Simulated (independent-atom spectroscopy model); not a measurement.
X-ray reflectivity of AlAs / MoS₂ / Si

Model calculation of the specular X-ray reflectivity by Parratt recursion with Névot-Croce roughness and Henke factors; no beam divergence or background; θ is the grazing angle of incidence, not 2θ. Photon energy 10000 eV; layers from the top.

```
layer  density (g/cm³)  thickness (nm)  roughness of its top (nm)
 AlAs             3.38              11                       0.35
 MoS₂             4.32            5.04                        0.6
   Si             2.33       substrate                       0.46
```

```csv
θ (°),log₁₀ R
0.1,-0.01
0.15,-0.02
0.2,-0.17
0.25,-0.90
0.3,-2.85
0.35,-1.59
0.4,-1.70
0.45,-2.30
0.5,-4.47
0.55,-2.87
0.6,-2.73
0.65,-3.07
0.7,-3.66
0.75,-3.52
0.8,-3.45
0.85,-3.85
0.9,-4.60
0.95,-3.91
1,-3.69
1.05,-3.87
1.1,-4.55
1.15,-5.10
1.2,-4.35
1.25,-4.27
1.3,-4.58
1.35,-5.11
1.4,-4.91
1.45,-4.78
1.5,-5.02
1.55,-5.53
1.6,-5.24
1.65,-5.00
1.7,-5.12
1.75,-5.63
1.8,-6.01
1.85,-5.51
1.9,-5.41
1.95,-5.66
2,-6.12
2.05,-6.02
2.1,-5.84
2.15,-5.97
2.2,-6.34
2.25,-6.37
2.3,-6.16
2.35,-6.19
2.4,-6.51
2.45,-6.83
2.5,-6.61
2.55,-6.50
2.6,-6.67
2.65,-7.00
2.7,-7.04
2.75,-6.90
2.8,-6.96
2.85,-7.22
2.9,-7.38
2.95,-7.27
3,-7.26
3.05,-7.45
```

The reflectivity stays below one half from 0.25° on. Away from its ends the grid shows 13 minima deeper than 0.02 in log₁₀ R, and log₁₀ R is -7.5 at 3.05°.
